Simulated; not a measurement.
TaAl:
```cif
data_AlTa
_chemical_formula_sum 'Ta1 Al1'
_space_group_name_H-M_alt 'P4/mmm'
_space_group_IT_number 123
_space_group_name_Hall '-P 4 2'
_cell_length_a 2.80712
_cell_length_b 2.80712
_cell_length_c 4.15543
_cell_angle_alpha 90.000
_cell_angle_beta 90.000
_cell_angle_gamma 90.000
loop_
_atom_site_label
_atom_site_type_symbol
_atom_site_symmetry_multiplicity
_atom_site_Wyckoff_symbol
_atom_site_fract_x
_atom_site_fract_y
_atom_site_fract_z
_atom_site_occupancy
Ta1 Ta 1 a 0.00000 0.00000 0.00000 1
Al1 Al 1 d 0.50000 0.50000 0.50000 1
```

Relaxed at zero pressure with the unnamed program at the PBEsol level (PAW).

The volume is raised by 3 % and shape and atoms relax at that volume. What pressure results, and how do the axes share the change?

-4.6 GPa; a 0.8 %, b 0.8 %, c 1.3 %; the energy rises by 7 meV/atom.

Give the new structure.


Space group P4/mmm (No. 123); a = b = 2.831 Å, c = 4.209 Å, α = β = γ = 90.00°

```tsv
atom	site	symmetry	x	y	z
Ta	1a	4/mmm	0.0000	0.0000	0.0000
Al	1d	4/mmm	0.5000	0.5000	0.5000
```

The phase is kept; no other phase was compared at this pressure.

The start of the workflow was typed in or built on a structure type; neither database checked (COD, Materials Project) lists it. Whether it is the stable phase at ambient conditions was not checked. Symmetry was held in the PBEsol relaxation; of distortions, only those at the zone centre were tested. No spin polarisation was allowed. Axis ratios of metals converge slowly with the k-mesh, so a and c are less sure than the volume. Scalar-relativistic: spin–orbit coupling is off unless named, which matters more the heavier the elements.

Potentials: the earlier of the program's two PAW sets. The files were generated under PBE; for other functionals the program regenerates the frozen cores, and for LDA and PBEsol the local potential too.
